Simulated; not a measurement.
NiO:
```yaml
crystal:
  lattice:
    - [1.46188, 0.84401, 4.72557]
    - [-1.46188, 0.84401, 4.72557]
    - [0.00000, -1.68803, 4.72557]
  atoms:
    - { symbol: Ni, position: [0.00000, 0.00000, 0.00000] }
    - { symbol: O, position: [0.75000, 0.75000, 0.75000] }
    - { symbol: Ni, position: [0.50000, 0.50000, 0.50000] }
    - { symbol: O, position: [0.25000, 0.25000, 0.25000] }
```
The run is spin-polarised; directions of the spins, atom by atom: ↑ 0 ↓ 0.

Relaxed with PBEsol. Special points in fractions of this cell's reciprocal vectors: Γ (0.000, 0.000, 0.000); T (0.500, 0.500, 0.500); H2 (0.812, 0.188, 0.500); H0 (0.500, -0.188, 0.188); L (0.500, 0.000, 0.000); S0 (0.344, -0.344, 0.000); S2 (0.656, 0.000, 0.344); F (0.500, 0.000, 0.500).

Question: List the band energies nearest the valence-band maximum at these points for the unnamed program at the PBEsol level (PAW).

Answer: In eV from the valence-band maximum; about four levels below and three above (degenerate sets whole), none deeper than 8.9 eV; … stands for higher levels left out; points with the same levels are listed once.

| k | below | above |
|---|---|---|
| Γ ↑ | -1.64 -1.64 -0.63 -0.63 -0.29 | 2.01 2.01 … |
| T ↑ | -0.86 -0.86 -0.70 -0.10 -0.10 | 1.37 1.37 … |
| H2 ↑ | -0.52 -0.43 -0.24 -0.14 | 1.39 1.48 … |
| L ↑ | -0.44 -0.31 -0.27 -0.11 | 1.33 1.39 … |
| S0 ↑ | -0.55 -0.46 -0.24 -0.15 | 1.42 1.47 … |
| F ↑ | -0.80 -0.42 -0.25 -0.12 | 2.04 2.10 … |

Space group R-3m (nearly rock salt). The cell lies within 0.08 Å of space group Fm-3m (rock salt), so the lower symmetry may be a remainder of the relaxation or due to the spin order. The cell was relaxed with PBEsol under the symmetry of its start, as lowered by the spin order. Magnetic state: antiferromagnetic, chosen from 5 collinear starts compared on coarse meshes (ties went to the first, and starts can fall back to one state), not a proven ground state. Textbook magnetic order: antiferromagnetic. No Hubbard U is applied. Point labels and valley counts follow the cell and symmetry of the run, lower than the named group.

Potentials: the earlier of the program's two PAW sets. The files were generated under PBE; for other functionals the program regenerates the frozen cores, and for LDA and PBEsol the local potential too.
